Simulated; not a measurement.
# Is this Y2F3 stable against decomposition?

These are results of DFT PBE, scalar-relativistic, plane waves, PAW, not measurements. All cells share a 420 eV cutoff and Γ-centred k meshes spaced about 0.3 Å⁻¹ or finer (0.25 for metals, 2π included). No spin polarisation.

The zero of energy is the elements' standard structures at the same level (F₂ as a molecule); no fitted shifts are applied.

All energies are static (0 K, no zero-point motion).

The competitors are the elements and 1 reference phase of this chemical system (from databases or known types: YF3), relaxed at the same level; other known phases may be missing.

The candidate was reached from: Ti2H3 type (P4_2/mcm).

```cif
data_structure
_symmetry_space_group_name_H-M 'P 1'
_symmetry_Int_Tables_number 1
_cell_length_a 5.5995
_cell_length_b 5.5995
_cell_length_c 5.2440
_cell_angle_alpha 90.000
_cell_angle_beta 90.000
_cell_angle_gamma 90.000
_cell_volume 164.42
loop_
_atom_site_label
_atom_site_type_symbol
_atom_site_fract_x
_atom_site_fract_y
_atom_site_fract_z
_atom_site_occupancy
Y1 Y 0.72683 0.27317 0.00000 1
Y2 Y 0.27317 0.72683 0.00000 1
Y3 Y 0.27317 0.27317 0.50000 1
Y4 Y 0.72683 0.72683 0.50000 1
F1 F 0.50000 0.00000 0.75000 1
F2 F 0.50000 0.00000 0.25000 1
F3 F 0.00000 0.50000 0.75000 1
F4 F 0.00000 0.50000 0.25000 1
F5 F 0.00000 0.00000 0.75000 1
F6 F 0.00000 0.00000 0.25000 1
```

Question: Is it stable, and against what?

Answer: Not stable. Its formation energy is -3.101 eV/atom. The lowest competing mixture at this composition is this:

| phase | space group | source | share of atoms | ΔE_f (eV/atom) |
| --- | --- | --- | --- | --- |
| Y | - | element | 0.2000 | 0.000 |
| YF3 | Pnma (No. 62) | COD | 0.8000 | -4.114 |

The mixture lies at -3.291 eV/atom, and the candidate lies 190 meV/atom above it. The candidate matches no cell in the subsets of the Crystallography Open Database and the Materials Project at hand. It is metastable at best. Phonons aren't part of this comparison.
